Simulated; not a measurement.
The computed numbers are results of PBE, scalar-relativistic (collinear spin) in a plane-wave PAW code at 600 eV, Γ-centred 8×8×8 mesh, 0.05 eV Gaussian smearing; PAW files: the program's generated set soft_2.

The calculation on XMn, where X is one element, gave:

* Space group: P4/mmm (No. 123)
* Conventional cell: a = 4.172 Å, b = 4.172 Å, c = 4.193 Å, α = 90.00°, β = 90.00°, γ = 90.00°
* Volume: 36.50 Å³/atom
* Band gap: zero (metallic)
* Density of states at the Fermi level: 1.1 states/(eV·atom)
* Magnetic state: ferromagnetic
* Site spin moments: X -0.13; Mn 4.22 μB
* Spin moment of the cell: 3.78 μB
* Bader charges: X 0.78; Mn -0.78 e
* Formation energy from the elements (0 K, uncorrected): 0.80 eV/atom (unstable against the elements)
* Bulk modulus (Birch–Murnaghan): 17.8 GPa

Sites: X on 1a, Mn on 1d.

Which element is X?
A. Fr
B. Ac
C. Th
D. Ra

D. X is Ra, so the compound is RaMn.

The cell came from substitution into a structure type; no database entry of this phase was matched, which doesn't show that none exists.

Spin–orbit coupling, which matters for such heavy elements, is left out. The run wasn't fully tested for a lower electronic state. Site moments are of spin, integrated over atomic spheres. The moments were started parallel, and the real magnetic order may be another.

Timing: 8 of the runs behind this (inputs of 2 atoms) took 39 to 75 s of wall time each (median 47 s), on 2 threads (processor not recorded). The program was a development build.
